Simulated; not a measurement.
Problem. Monolayer Sn (P-4m2 in the vacuum cell, 4 atoms; Sn with 3 neighbours) is relaxed with DFT-PBE with PAW potentials. What in-plane lattice and thickness result?

Solution. a = 6.804 Å; 0.60 Å between the outermost nuclei.

Electronic character: metallic. Work function: 4.36 eV. Gap with spin–orbit coupling: none.

The layer was typed in or built on a layer type; whether it exists free-standing was not checked. The PBE relaxation kept the symmetry of its start; its stability against distortions is not shown here. Scalar-relativistic: spin–orbit coupling is off unless named, which matters more the heavier the elements.

Potentials: the later of the program's two PAW sets.
